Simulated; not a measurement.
Sheets of one type (P6/mmm), r²SCAN+D4 in a plane-wave PAW code; HSE06 gaps on those cells.

```tsv
layer	a (Å)
Ag2Rh	4.673
AgRh2	4.515
Au2Pt	4.600
AuPt2	4.533
Ag2Pt	(withheld)
```

Question: Some entries are withheld; supply them.

Answer: 
- Ag2Pt, a (Å): 4.637

Spin orders computed, not proven ground states: Ag2Rh, P6/mmm layer ferromagnetic; AgRh2, P6/mmm layer ferromagnetic. All cells were relaxed under the symmetry of their starts (and spin orders); stability against distortions was not tested throughout. Rows with no word on spin ran without spin polarisation. Scalar-relativistic: spin–orbit coupling is off unless named, which matters more the heavier the elements. Constructed layers (a layer type filled with these elements): Ag2Rh, P6/mmm layer; AgRh2, P6/mmm layer; Au2Pt, P6/mmm layer; AuPt2, P6/mmm layer; Ag2Pt, P6/mmm layer.

Potentials: the later of the program's two PAW sets.
